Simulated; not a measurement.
Given:

TbP:
```
CELL_PARAMETERS angstrom
      0.00000     2.84954     2.84954
      2.84954     0.00000     2.84954
      2.84954     2.84954     0.00000
ATOMIC_POSITIONS crystal
  Tb 0.50000 0.50000 0.50000
  P  0.00000 0.00000 0.00000
```
The run started spin-polarised and ended ferromagnetic.

This is the r²SCAN-relaxed structure.

Problem. All from r²SCAN (plane waves, PAW), unless another level is named. Predict the electronic character.

Solution. metallic (no gap).

Problem. What about the density of states at the Fermi level?

Solution. 0.05 states/eV per atom (mean over ±0.08 eV).

Space group Fm-3m (rock salt). The first step of the workflow began from a Materials Project structure, measured or hypothetical; the Crystallography Open Database files this formula in space group No. 225, but the cells were not matched. Its standing as an ambient phase is unchecked. The cell was relaxed with r²SCAN under the symmetry of its start; whether a distortion lowers the energy is not shown. Spin order of the final state: ferromagnetic, chosen from 3 collinear starts compared on coarse meshes (ties went to the first, and starts can fall back to one state), not a proven ground state. The 4f shell is in the valence, and the state reached may lie above the lowest one. Other orbital occupations within this spin state were not tried. No Hubbard U is applied. Spin–orbit coupling is left out wherever it is not named.

Potentials: the later of the program's two PAW sets.
